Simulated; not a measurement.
Data:

TiS₂:
```
CELL_PARAMETERS angstrom
      3.42682     0.00000     0.00000
     -1.71341     2.96771     0.00000
      0.00000     0.00000     5.96474
ATOMIC_POSITIONS crystal
  Ti 0.00000 0.00000 0.00000
  S  0.33333 0.66667 0.23492
  S  0.66667 0.33333 0.76508
```

This is the r²SCAN-relaxed structure.

Problem. All from DFT-r²SCAN with PAW potentials, unless another level is named. Estimate the band gap.

Solution. 0.22 eV (indirect).

Problem. What about the valence-band maximum?

Solution. at Γ.

Problem. What about the conduction-band minimum?

Solution. at L (3 equivalent valleys).

Space group P-3m1 (CdI2 type). Symmetry was held in the r²SCAN relaxation. The run is not spin-polarised. A crystal of weakly bound layers computed without a dispersion correction: the cell and the soft elastic constants depend strongly on that.

Potentials: the earlier of the program's two PAW sets.
